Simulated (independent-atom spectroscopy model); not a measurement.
# X-ray reflectivity of Si₃N₄ / ZrN / C / GaN

Model calculation of the specular X-ray reflectivity by Parratt recursion with Névot-Croce roughness and Henke factors; no beam divergence or background; θ is the grazing angle of incidence, not 2θ. Photon energy 10000 eV; layers from the top.

```tsv
layer	density (g/cm³)	thickness (nm)	roughness of its top (nm)
Si₃N₄	3.02	53.7	0.25
ZrN	6.99	43.5	0.84
C	2	1.78	0.59
GaN	6.15	substrate	0.59
```

(θ (°), log₁₀ R): (0.060, 0.00), (0.070, 0.00), (0.080, 0.00), (0.090, 0.00), (0.100, 0.00), (0.110, -0.01), (0.120, -0.01), (0.130, -0.01), (0.140, -0.01), (0.150, -0.01), (0.160, -0.01), (0.170, -0.01), (0.180, -0.02), (0.190, -0.02), (0.200, -0.04), (0.210, -0.39), (0.220, -0.10), (0.230, -0.20), (0.240, -0.24), (0.250, -0.11), (0.260, -0.16), (0.270, -0.30), (0.280, -0.20), (0.290, -0.26), (0.300, -0.96), (0.310, -1.27), (0.320, -0.87), (0.330, -1.03), (0.340, -1.36), (0.350, -1.20), (0.360, -1.66), (0.370, -1.42), (0.380, -1.63), (0.390, -1.85), (0.400, -1.42), (0.410, -1.72), (0.420, -2.00), (0.430, -1.70), (0.440, -2.21), (0.450, -2.12)

The reflectivity stays below one half from 0.3° on. Away from its ends the grid shows 9 minima deeper than 0.02 in log₁₀ R, and log₁₀ R is -2.1 at 0.45°. Above the critical angle this step would barely resolve the fastest fringes.
